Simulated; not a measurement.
## HfBiH2: balancing the decomposition

The calculation used DFT PBE, scalar-relativistic, plane waves, PAW. Settings: cutoff 420 eV, Γ-centred meshes spaced at most about 0.3 Å⁻¹, and about 0.25 Å⁻¹ or finer for metals (2π included), Gaussian smearing. No spin polarisation.

Formation energies are uncorrected and refer to the elements' standard structures at the same level (H₂ as a molecule).

These are static total energies at zero pressure. These runs have no spin–orbit coupling, which can matter for Bi and Hf. With hydrogen, zero-point motion can shift formation energies by some tens of meV/atom.

A trial structure of HfBiH2 (reached from: HfInPd2 type (P4/mmm); relaxed: space group P4/mmm (No. 123), a = 3.012 Å, c = 6.501 Å) has a formation energy of 0.136 eV/atom. At its composition the lowest mixture among the elements and 6 reference phases computed alike (others may be missing) consists of these:

```
        phase   source  ΔE_f (eV/atom)
   Bi (solid)  element           0.000
HfH2 (I4/mmm)      COD          -0.473
```

Q: Write the balanced decomposition and find its energy per atom, per formula unit and per mole of formula units.

A: Balancing Hf, Bi and H gives HfBiH2 → Bi + HfH2. The left side holds 4 atoms, and the products take 1/4 (Bi) and 3/4 (HfH2) of them. The mixture therefore lies at 1/4 × (0.000) + 3/4 × (-0.473) = -0.355 eV/atom. The reaction energy is -0.355 − (0.136) = -0.491 eV/atom. Times 4 atoms that is -1.964 eV per HfBiH2, and times 96.485 it is -189 kJ per mole of HfBiH2. Decomposition is downhill, so the trial structure is unstable against this mixture.
